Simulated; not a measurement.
Relaxed MgSe (rock salt):

```yaml
crystal:
  lattice:
    - [0.00000, 5.50839, 5.50839]
    - [2.75420, 0.00000, 2.75420]
    - [2.75420, 2.75420, 0.00000]
  atoms:
    - { symbol: Se, position: [0.00000, 0.00000, 0.00000] }
    - { symbol: Se, position: [0.50000, 0.00000, 0.00000] }
    - { symbol: Mg, position: [0.25000, 0.50000, 0.50000] }
    - { symbol: Mg, position: [0.75000, 0.50000, 0.50000] }
```

A phonon eigenvector at L = (0.5, 0.0, 0.0) is frozen into this cell: atom i moves by Q times the vector below, so Q is the largest atomic displacement, in Å. The cell is held. It is one choice among 2 degenerate patterns. (q is in reciprocal vectors of the primitive cell; the cell shown is doubled to hold the pattern.)

| atom | x | y | z |
|---|---|---|---|
| Se1 | -0.285 | 0.520 | -0.805 |
| Se2 | 0.285 | -0.520 | 0.805 |

Atoms not listed stay in place.

Method: PBE (plane waves to 420 eV, PAW, scalar-relativistic). k mesh 5×10×10 (Γ-centred), Fermi-Dirac smearing 0.05 eV. Energies are smeared free energies. MgSe was relaxed with its symmetry unable to fall. ΔE is measured from the undisplaced structure.

```tsv
Q (Å)	ΔE (eV/cell)
-0.280	0.2217
-0.187	0.0935
-0.093	0.0225
0.000	0.0000
0.093	0.0225
0.187	0.0935
0.280	0.2217
```

Question: Which DFPT wavenumber at L = (0.5, 0.0, 0.0) belongs to this mode?
(A) 93 cm⁻¹
(B) 320 cm⁻¹
(C) 168 cm⁻¹

Answer: A, 93 cm⁻¹. The curvature of the scan gives 94 cm⁻¹

(A displaced cell: forces are minus the slopes of the energy, force constants its curvatures, and phonons follow from these.)
